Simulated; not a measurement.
TiSi (Pnma), relaxed with PBEsol (plane waves, PAW): a = 6.454 Å, b = 3.621 Å, c = 4.964 Å, α = 90.00°, β = 90.00°, γ = 90.00°.

```
Item                                  Result
------------------------------------  ------
ΔH_f (eV/atom)                         -0.85
B₀ by P(V) fit (GPa)                     155
K_Hill (GPa)                             156
G_Hill (GPa)                             104
highest Γ mode, no LO–TO term (cm⁻¹)     463
Θ_D (K)                                  661
```

**Question.** The same phase is relaxed and computed with r²SCAN in the same code. What are the cell and these values now?

**Answer.** a = 6.5057 Å, b = 3.6339 Å, c = 4.9904 Å, α = β = γ = 90.00°.

- ΔH_f (eV/atom) = -0.79
- B₀ by P(V) fit (GPa) = 154
- K_Hill (GPa) = 154
- G_Hill (GPa) = 104
- highest Γ mode, no LO–TO term (cm⁻¹) = 463
- Θ_D (K) = 664

Standing as an ambient phase not checked: TiSi, Pnma (Ti on 4c, Si on 4c). All cells were relaxed under the symmetry of their starts (and spin orders); stability against distortions was not tested throughout. Named crystals with no word on spin ran without spin polarisation.

Potentials: the earlier of the program's two PAW sets. The files were generated under PBE; for other functionals the program regenerates the frozen cores, and for LDA and PBEsol the local potential too.

The program is a plane-wave DFT code.

Formation energies count from the lowest solids of the elements computed at the same level, not from gases.
